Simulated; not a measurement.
SiC:
```cif
data_CSi
_chemical_formula_sum 'Si1 C1'
_space_group_name_H-M_alt 'P 1'
_space_group_IT_number 1
_cell_length_a 3.08080
_cell_length_b 3.08080
_cell_length_c 3.08080
_cell_angle_alpha 60.000
_cell_angle_beta 60.000
_cell_angle_gamma 60.000
loop_
_space_group_symop_operation_xyz
  'x, y, z'
loop_
_atom_site_label
_atom_site_type_symbol
_atom_site_fract_x
_atom_site_fract_y
_atom_site_fract_z
_atom_site_occupancy
Si1 Si 0.75000 0.75000 0.75000 1
C1 C 0.00000 0.00000 0.00000 1
```

Relaxed with PBEsol. Independent-particle spectrum: no excitons, no local fields, no scissors shift; 0.1 eV broadening; ε₁ of the summed bands alone.

Problem. Tabulate the dielectric function from plane-wave PAW PBEsol.

Solution. 

| E (eV) | ε₁ xx | ε₂ xx |
|---|---|---|
| 0.0 | 7.30 | 0.00 |
| 0.3 | 7.31 | 0.00 |
| 0.6 | 7.34 | 0.00 |
| 0.9 | 7.40 | 0.00 |
| 1.2 | 7.48 | 0.00 |
| 1.5 | 7.59 | 0.00 |
| 1.8 | 7.73 | 0.00 |
| 2.1 | 7.91 | 0.00 |
| 2.4 | 8.12 | 0.00 |
| 2.7 | 8.39 | 0.00 |
| 3.0 | 8.73 | 0.00 |
| 3.3 | 9.14 | 0.00 |
| 3.6 | 9.68 | 0.00 |
| 3.9 | 10.40 | 0.00 |
| 4.2 | 11.49 | 0.00 |
| 4.5 | 13.64 | 0.81 |
| 4.8 | 14.32 | 2.67 |
| 5.1 | 15.10 | 4.12 |
| 5.4 | 16.01 | 6.09 |
| 5.7 | 16.47 | 8.82 |
| 6.0 | 16.18 | 11.69 |
| 6.3 | 16.77 | 14.66 |
| 6.6 | 13.10 | 25.23 |
| 6.9 | -1.12 | 26.43 |
| 7.2 | -6.43 | 12.37 |
| 7.5 | -0.09 | 9.11 |
| 7.8 | 3.36 | 9.57 |
| 8.1 | 1.32 | 17.08 |
| 8.4 | -3.56 | 15.14 |
| 8.7 | -5.45 | 11.49 |
| 9.0 | -5.25 | 9.50 |
| 9.3 | -5.43 | 8.22 |
| 9.6 | -5.32 | 7.05 |
| 9.9 | -5.26 | 5.99 |
| 10.2 | -4.92 | 5.10 |
| 10.5 | -4.58 | 4.28 |
| 10.8 | -4.17 | 3.77 |
| 11.1 | -3.86 | 3.36 |
| 11.4 | -3.55 | 2.83 |
| 11.7 | -2.86 | 2.78 |
| 12.0 | -3.05 | 2.80 |

Problem. From ε at 5.9 eV (xx: 16.32 + 10.77i), find n, k, the normal reflectivity and the absorption coefficient.

Solution. n = 4.24, k = 1.271, R = 42 %, α = 2kE/ħc = 760000 cm⁻¹.

With all bands, ε∞ without local fields is 7.35. DFPT, with local fields, gives 7.06.

Space group F-43m (zinc blende). Symmetry was held in the PBEsol relaxation.

Potentials: the earlier of the program's two PAW sets. The files were generated under PBE; for other functionals the program regenerates the frozen cores, and for LDA and PBEsol the local potential too.
